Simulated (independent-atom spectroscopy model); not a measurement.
Na₂H₂Pd: photoelectron survey

Material: Na₂H₂Pd, density 3.666 g/cm³ (from a DFT-relaxed cell). Simulated without chemical shifts from Dirac-Slater cross sections, dipole angular factors and TPP-2M paths; analyser transmission is flat. The TPP-2M gap parameter is set to 0, which shortens the paths if the solid is an insulator. Listed are full shells bound by more than 14 eV, with kinetic energy above 150 eV and area above 1 % of the strongest (a doublet is listed only if both partners pass the cuts on binding and kinetic energy, and then whole if its stronger partner passes 1 %); Auger lines and the 2s levels of N, O and F are left out, and shallow levels are bands in real solids.

Input settings:

```yaml
task: "xps"
elements: ["Na", "H", "Pd"]
counts: [2, 2, 1]
density: 3.666   # g/cm^3
photon_energy: 1253.6   # eV
source_analyser_angle: 60   # deg
valence_electrons: 14
tpp_gap_parameter: 0.0   # eV
```

Conditions: photon energy 1253.6 eV, 60° between source and analyser.

```tsv
binding energy (eV)	assignment	relative intensity
30.5	Na 2p	5.5
50.9	Pd 4p3/2	14.2
55.7	Pd 4p1/2	7.2
63.5	Na 2s	10.6
87.1	Pd 4s	6.6
335.2	Pd 3d5/2	100.0
340.5	Pd 3d3/2	68.5
532.3	Pd 3p3/2	58.2
559.9	Pd 3p1/2	27.8
671.6	Pd 3s	18.4
1070.8	Na 1s	60.4
```

Question: How do the shares of the listed intensity compare with the atomic fractions?

Answer: Pd: 79.7 % of the intensity, 20.0 % of the atoms; Na: 20.3 % of the intensity, 40.0 % of the atoms. Subshell cross sections and mean free paths differ from peak to peak. No peak is listed for H (not excited, outside the range or under the cut).
